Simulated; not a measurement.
Input:

Input:
```yaml
crystal:
  lattice:
    - [2.7477863193, 0.0, 0.0]
    - [0.0, 2.7477863193, 0.0]
    - [0.0, 0.0, 3.8979040529]
  atoms:
    - { symbol: Ir, position: [0.0, 0.0, 0.0] }
    - { symbol: W, position: [0.5, 0.5, 0.5] }
kpoints:
  mp_grid: { grid: [15, 15, 11] }
  band_path:
    path:
      - [[0.0, 0.0, 0.0], [0.0, 0.5, 0.0], [0.5, 0.5, 0.0], [0.0, 0.0, 0.0], [0.0, 0.0, 0.5], [0.0, 0.5, 0.5], [0.5, 0.5, 0.5], [0.0, 0.0, 0.5]]  # Γ-X-M-Γ-Z-R-A-Z
      - [[0.0, 0.5, 0.0], [0.0, 0.5, 0.5]]  # X-R
      - [[0.5, 0.5, 0.0], [0.5, 0.5, 0.5]]  # M-A
    npoints: 12
basis: { xc_grid: 2 }
hamiltonian:
  xc: pbesol
  pseudopotentials: { paw: { folder: ./paw }, kind: paw }
scf:
  n_extra_bands: 8
  convergence: { dr2_threshold: 0.0000000001 }
  occupations: { method: gaussian, width: 0.1 }
checkpoint: { write: metal.run }
output:
  forces: true
  stress: true
  eigenvalues: true
  cutoff_correction: 700 eV
  dos:
    e_range: [-15.0, 12.0]
    de: 0.05
    nscf_kmesh: { grid: [22, 22, 16] }
    projected: { site_lists: { cell: [Ir, W] } }
```

Output (shortened):

```
Pseudopotential: Ir, paw, valence charge 17
Pseudopotential: W, paw, valence charge 14
Functional definition: PBEsol
Crystal: 2 atoms, lattice volume = 29.430 Å³
Basis set: ecut = 420 eV, 585 PW (Γ), exchange–correlation on 40×40×54 points (8 copies of the dense FFT grid, shifted against one another)
Bands: 24, of which v1, the nominal top of the filled ones, is band 16 counted from 1 (15 counted from 0)
Symmetry: 16 space group operations
Space group: P4/mmm (ITA 123), of the structure as read, at distance tolerance 3.1e-5 Å
k-points: 216 of 2475
SCF iter   1: F=—  HF=-22059.184483 eV  |F-HF|=—  |Δ(HF+E_count)|=         —  Δρ=7.04e-2  dr2=1.91e0  ethr=3.10e-3  ⟨swp⟩=4.8  Hψ=21187  notcnv=0  defer=35
preconditioner: auto → none
SCF iter   2: F=—  HF=-22058.904394 eV  |F-HF|=—  |Δ(HF+E_count)|=   2.80e-1  Δρ=4.90e-2  dr2=1.13e0  ethr=3.10e-3  ⟨swp⟩=2.0  Hψ=7972  notcnv=0  defer=563
SCF iter   3: F=—  HF=-22058.629862 eV  |F-HF|=—  |Δ(HF+E_count)|=   2.75e-1  Δρ=4.77e-3  dr2=4.03e-3  ethr=3.10e-3  ⟨swp⟩=2.4  Hψ=7087  notcnv=0  defer=563
SCF iter   4: F=—  HF=-22058.629046 eV  |F-HF|=—  |Δ(HF+E_count)|=   8.16e-4  Δρ=1.20e-3  dr2=3.02e-4  ethr=1.30e-5  ⟨swp⟩=2.5  Hψ=9684  notcnv=0  defer=731
SCF iter   5: F=—  HF=-22058.629023 eV  |F-HF|=—  |Δ(HF+E_count)|=   2.31e-5  Δρ=2.54e-4  dr2=1.92e-5  ethr=9.75e-7  ⟨swp⟩=2.0  Hψ=6905  notcnv=0  defer=731
SCF iter   6: F=—  HF=-22058.629015 eV  |F-HF|=—  |Δ(HF+E_count)|=   7.60e-6  Δρ=4.57e-5  dr2=2.69e-7  ethr=6.19e-8  ⟨swp⟩=2.0  Hψ=6124  notcnv=0  defer=731
SCF iter   7: F=—  HF=-22058.629013 eV  |F-HF|=—  |Δ(HF+E_count)|=   1.97e-6  Δρ=4.23e-6  dr2=2.44e-9  ethr=8.68e-10  ⟨swp⟩=2.5  Hψ=7541  notcnv=0  defer=731
SCF iter   8: F=-22058.629013 eV  HF=-22058.629013 eV  |F-HF|=7.28e-12  |Δ(HF+E_count)|=  2.62e-10  Δρ=5.69e-7  dr2=2.62e-11  ethr=1.00e-12  ⟨swp⟩=9.1  Hψ=23415  notcnv=0
SCF 1 converged in 8 iterations: F = -22058.629013 eV  dr2 = 2.62e-11
NSCF: frozen V_eff on 111 k-points
NSCF: frozen V_eff on 702 k-points
SCF converged after 8 iterations
Free energy (F): -22058.629013 eV
Harris-Foulkes:  -22058.629013 eV  (|F-HF|=7.28e-12)
Internal energy: -22058.624224 eV  (E = F + TS)
E sigma→0 (E₀):  -22058.626619 eV
Entropy (-TS):   -0.004789 eV (-2.395 meV/atom)
Estimated correction to a cutoff of 700 eV: -0.002954 eV
Fermi energy:    24.116995 eV
--- Per-component energies (eV) ---
  E_band       = -165.299523
  E_kinetic    = 962.590541
  E_local      = -1674.820909  (includes V_loc(G=0)·N_el)
  E_nonlocal   = 169.918108
  E_hartree    = 656.474674
  E_xc         = -495.957096
  E_vxc        = -488.846539  (∫ρ·V_xc dr)
  E_paw        = -17581.037834  (= ΣΔE_a)
  E_vpaw       = -447.090601  (= ΣTr[D̂ρ^β])
  E_aug_tail   = 0.000506  (compensation charges beyond the density's cutoff)
  E_ewald      = -4096.279419
  E_core_change = 0.487206  (= ΣΔE_core)
  E_smearing   = -0.004789  (= −TS)
  E_closure    = 0.000000  (closes the sum)
  Σ components = -22058.629013   (vs F -22058.629013, Δ=0.00e0)
  [band-id]    e_kinetic+e_local+e_nonlocal+2·e_hartree+e_vxc+e_vpaw+e_augmentation_tail = -165.299547   (vs E_band -165.299523, Δ=-2.38e-5)
--- Forces (eV/Å), atoms counted from 1 ---
  atom   1  Ir     0.00000000     0.00000000     0.00000000
  atom   2  W      0.00000000     0.00000000     0.00000000
  max |Σ_I F_I| component: 0.0 eV/Å
--- Stress (GPa, compression-positive) ---
       -0.004326       0.000000       0.000000
        0.000000      -0.004326       0.000000
        0.000000       0.000000      -0.004657
  P = ⅓ Tr σ = -0.0044 GPa (-0.044 kbar)
--- Band table (eV; the first three rows and the last of 216) ---
  k-point 0: bands = ["-68.3221", "-49.9186", "-25.1777", "-24.9240", "-24.9240", "-14.2232", "-13.6674", "-13.6674", "13.8373", "17.0646", "17.7835", "21.4418", "21.4418", "21.9782", "23.9162", "24.7477", "26.6237", "28.3930", "28.3930", "28.3936", …
  k-point 1: bands = ["-68.3220", "-49.9186", "-25.1769", "-24.9239", "-24.9239", "-14.2286", "-13.6679", "-13.6679", "13.9654", "17.1223", "17.8336", "21.5046", "21.5046", "21.8728", "23.9341", "24.5566", "26.2352", "28.1260", "28.1260", "28.3585", …
  k-point 2: bands = ["-68.3220", "-49.9187", "-25.1748", "-24.9236", "-24.9236", "-14.2430", "-13.6693", "-13.6693", "14.3410", "17.2757", "17.9794", "21.5828", "21.6873", "21.6873", "23.9610", "23.9832", "25.3890", "27.4697", "27.4697", "28.2634", …
  k-point 215: bands = ["-68.2850", "-49.8055", "-25.2544", "-25.2540", "-25.0955", "-14.4338", "-14.4336", "-14.0873", "18.4923", "19.2503", "19.7733", "19.7939", "21.1598", "21.2863", "22.6244", "25.4115", "25.7510", "30.0944", "31.6802", "33.5344", …
```

Cost: very roughly 28 core-seconds on shared cores.

The start of the workflow was typed in or built on a structure type; neither database checked (COD, Materials Project) lists it. COD files the formula under space group No. 51, so this cell is another polymorph or a model. Its standing as an ambient phase is unchecked. The cell was relaxed with PBEsol under the symmetry of its start; of distortions, only those at the zone centre were tested. No spin polarisation was allowed. Scalar-relativistic: spin–orbit coupling is off unless named, which matters more the heavier the elements.

Potentials: the earlier of the program's two PAW sets. The files were generated under PBE; for other functionals the program regenerates the frozen cores, and for LDA and PBEsol the local potential too.

The program is a plane-wave DFT code.
